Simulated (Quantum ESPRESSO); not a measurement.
```
CELL_PARAMETERS angstrom
      4.78800     0.00000     0.00000
      0.00000     4.86658     0.00000
      0.00000     0.00000     3.24090
ATOMIC_POSITIONS crystal
  Sn 0.50000 0.50000 0.50000
  Sn 0.00000 0.00000 0.00000
  O  0.29185 0.32104 0.00000
  O  0.70815 0.67896 0.00000
  O  0.79185 0.17896 0.50000
  O  0.20815 0.82104 0.50000
```
The cell comes from the Materials Project (a computed structure). It is SnO2 in Pnnm; whether this form has been observed was not checked. Stability against distortions was not tested.

A lattice sum over point charges, one formal value an element (Sn +4, O -2), with no Sternheimer factor, costs far less than a self-consistent run. Taken along the main axis of each site's self-consistent tensor, it gives:

```json
[
 {"site": "Sn (atoms 1, 2)", "V along that axis, point charges (a.u.)": "-0.006"},
 {"site": "O (atoms 3, 4, 5, 6)", "V along that axis, point charges (a.u.)": "-0.154"}
]
```

Task: How do the values of the PAW reconstruction of the field gradient on a scalar-relativistic PBE ground state (a modified build of Quantum ESPRESSO, JTH datasets) compare?

Result: 
```json
[
 {"site": "Sn", "Vzz, PAW (a.u.)": "-0.520", "PAW over point charges": "82"},
 {"site": "O", "Vzz, PAW (a.u.)": "-1.163", "PAW over point charges": "7.5"}
]
```
  Cores are frozen. Against all-electron runs on small test molecules, this scheme's |Vzz| missed by −2 to +6 % on O. Sn had no test against all-electron runs. Spin–orbit coupling is left out, a limit on Sn.
